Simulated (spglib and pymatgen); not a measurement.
```cif
data_P8Pd4
_chemical_formula_sum 'P8 Pd4'
_space_group_name_H-M_alt 'C2/c'
_space_group_IT_number 15
_space_group_name_Hall '-C 2yc'
_cell_length_a 6.89001
_cell_length_b 5.85745
_cell_length_c 5.88116
_cell_angle_alpha 90.000
_cell_angle_beta 121.704
_cell_angle_gamma 90.000
loop_
_atom_site_label
_atom_site_type_symbol
_atom_site_symmetry_multiplicity
_atom_site_Wyckoff_symbol
_atom_site_fract_x
_atom_site_fract_y
_atom_site_fract_z
_atom_site_occupancy
P1 P 8 f 0.18585 0.12455 0.33399 1
Pd1 Pd 4 c 0.25000 0.25000 0.00000 1
```

Problem. Do the factor-group analysis of the Γ-point phonons.

Solution. Point group 2/m, 6 atoms in the primitive cell, 18 modes. Γ = 3Ag + 3Bg + 6Au + 6Bu. Acoustic: Au + 2Bu. IR active: 5Au + 4Bu. Raman active: 3Ag + 3Bg. Silent: none. (Labels as in phonopy's character tables, standard setting.)

The structure is the DFT-relaxed one (GGA, GGA+U or r2SCAN) of Materials Project entry mp-28266. Worked out with spglib and pymatgen to 0.01 Å.
